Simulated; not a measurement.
MgF$_{2}$ (rutile, P4_2/mnm) at seven volumes, DFT-LDA with PAW potentials, shape and atoms relaxed at each. One row is withheld.

```csv
V (Å³/atom),P (GPa),gap on the k-mesh (eV)
9.492,12.96,7.77
9.805,7.91,7.53
10.118,?,?
10.431,-0.01,7.08
10.744,-3.09,6.88
11.056,-5.69,6.69
11.369,-7.88,6.51
```

Problem. Fit the shown pressures and predict the withheld one.

Solution. P = (3/2)B₀(x^(7/2) − x^(5/2))[1 + (3/4)(B′ − 4)(x − 1)] with x = (V₀/V)^(2/3). Least squares on the six rows gives V₀ = 10.430 Å³/atom, B₀ = 111 GPa, B′ = 4.52. At V = 10.118, x = 1.0205 and P = 3.61 GPa. The run itself gave 3.62 GPa.

Problem. Do the same for the gap.

Solution. A parabola in y = ln(V/V₀) gives E_g = 7.08 + (-7.0)y + (4)y² eV; at y = -0.0304 that is 7.30 eV. The run gave 7.30 eV.

The LDA relaxation kept the symmetry of its start.

Potentials: the earlier of the program's two PAW sets. The files were generated under PBE; for other functionals the program regenerates the frozen cores, and for LDA and PBEsol the local potential too.
